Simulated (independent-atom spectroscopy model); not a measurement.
## Sr₂Cu₃Br₂O₄: ion backscattering

Material: Sr₂Cu₃Br₂O₄, density 4.885 g/cm³ (from a cell in the Crystallography Open Database). Simulated ion backscattering from a thin film (Rutherford cross sections with L'Ecuyer screening, mean atomic weights, no energy loss or resonances); ideal resolution, and atoms about as light as the ion give no peak.

Conditions: 2 MeV ⁴He ions, scattering angle 160°.

```
energy (keV)  assignment  relative intensity  kinematic factor  cross section (b/sr)
         742           O                 7.9            0.3708                0.0780
        1566          Cu                87.2            0.7830                  1.14
        1646          Br                84.8            0.8232                  1.67
        1675          Sr               100.0            0.8375                  1.97
```

Question: How do the shares of the listed intensity compare with the atomic fractions?

Answer: Sr: 35.7 % of the intensity, 18.2 % of the atoms; Cu: 31.2 % of the intensity, 27.3 % of the atoms; Br: 30.3 % of the intensity, 18.2 % of the atoms; O: 2.8 % of the intensity, 36.4 % of the atoms. The Rutherford cross section grows roughly as Z².
